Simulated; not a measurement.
MgI₂:
```
MgI2
1.0
    4.16499     0.00000     0.00000
   -2.08250     3.60699     0.00000
    0.00000     0.00000     6.97065
Mg I
1 2
Direct
  0.00000   0.00000   0.00000
  0.33333   0.66667   0.23906
  0.66667   0.33333   0.76094
```

Relaxed with r²SCAN+D4.

### Question
Give charges and volumes of the independent atoms from Bader basins, using the unnamed program at the r²SCAN+D4 level (PAW).

### Answer


```tsv
atom	Bader charge (e)	Bader volume (Å³)
Mg1	+1.68	6.5
I2	-0.84	48.8
```

Space group P-3m1 (CdI2 type). The cell was relaxed with r²SCAN+D4 under the symmetry of its start; phonons on a q-mesh show no instability. Spin–orbit coupling is left out wherever it is not named.

Potentials: the later of the program's two PAW sets.
